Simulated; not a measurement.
An input:

Input:
```yaml
crystal:
  lattice:
    - [5.475579662, 0.0, 0.0]
    - [-2.737789831, 4.7419910878, 0.0]
    - [0.0, 0.0, 4.3559378574]
  atoms:
    - { symbol: Tc, position: [0.3333333333, 0.6666666667, 0.75] }
    - { symbol: Tc, position: [0.6666666667, 0.3333333333, 0.25] }
    - { symbol: Ir, position: [0.1668679386, 0.3337358773, 0.25] }
    - { symbol: Ir, position: [0.8331320614, 0.6662641227, 0.75] }
    - { symbol: Ir, position: [0.8331320614, 0.1668679386, 0.75] }
    - { symbol: Ir, position: [0.1668679386, 0.8331320614, 0.25] }
    - { symbol: Ir, position: [0.6662641227, 0.8331320614, 0.25] }
    - { symbol: Ir, position: [0.3337358773, 0.1668679386, 0.75] }
kpoints:
  mp_grid: { grid: [9, 9, 10] }
  band_path:
    path:
      - [[0.0, 0.0, 0.0], [0.5, 0.0, 0.0], [0.3333333333, 0.3333333333, 0.0], [0.0, 0.0, 0.0], [0.0, 0.0, 0.5], [0.5, 0.0, 0.5], [0.3333333333, 0.3333333333, 0.5], [0.0, 0.0, 0.5]]  # Γ-M-K-Γ-A-L-H-A
      - [[0.5, 0.0, 0.5], [0.5, 0.0, 0.0]]  # L-M
      - [[0.3333333333, 0.3333333333, 0.5], [0.3333333333, 0.3333333333, 0.0]]  # H-K
    npoints: 12
hamiltonian:
  xc: r2scan
  pseudopotentials: { kind: paw }
scf:
  n_extra_bands: 16
  convergence: { dr2_threshold: 0.0000000001 }
  occupations: { method: gaussian, width: 0.1 }
checkpoint: { write: metal.run }
output:
  forces: true
  stress: true
  eigenvalues: true
  cutoff_correction: 700 eV
  dos:
    e_range: [-15.0, 12.0]
    de: 0.05
    nscf_kmesh: { grid: [13, 13, 14] }
    projected: { site_lists: { cell: [Ir, Tc] } }
```

Question: How many symmetry operations and irreducible k-points will the run report?

Answer: 24 operations, 72 of 810 k-points.

Question: With a cutoff of 500 eV, how many plane waves at Γ?

Answer: 2871.

It took about 2.8 core-minutes (a rough figure) on shared server cores.

Space group P6_3/mmc. The first step of the workflow began from a Materials Project structure, measured or hypothetical; the Crystallography Open Database copy checked does not list it. With Tc and Ir taken as one species the structure is hcp (the same space group with a smaller cell), so it may be an ordered model of a mixed-site phase. Its standing as an ambient phase is unchecked. The cell was relaxed with r²SCAN under the symmetry of its start; whether a distortion lowers the energy is not shown. No spin polarisation was allowed. Scalar-relativistic: spin–orbit coupling is off unless named, which matters more the heavier the elements.

Potentials: the later of the program's two PAW sets.

The program is a plane-wave DFT code.
